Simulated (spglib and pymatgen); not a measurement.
Space group Pm-3m (No. 221); a = b = c = 3.9999 Å, α = β = γ = 90.00°

```tsv
atom	site	symmetry	x	y	z
Tl	1a	m-3m	0.0000	0.0000	0.0000
Br	1b	m-3m	0.5000	0.5000	0.5000
```

Q: Treat the ions as point charges Tl +1, Br -1: what are the Madelung potentials and the lattice sum per formula unit?

A: Ewald energy -7.33 eV per TlBr (-707 kJ/mol). Potentials: Tl (1a) -7.33 V, Br (1b) 7.33 V (zero of potential: the cell average). This is the point-charge term alone, without repulsion, polarisation or covalency.

The structure is the DFT-relaxed one (GGA, GGA+U or r2SCAN) of Materials Project entry mp-22875. Analysis: spglib and pymatgen, 0.01 Å.
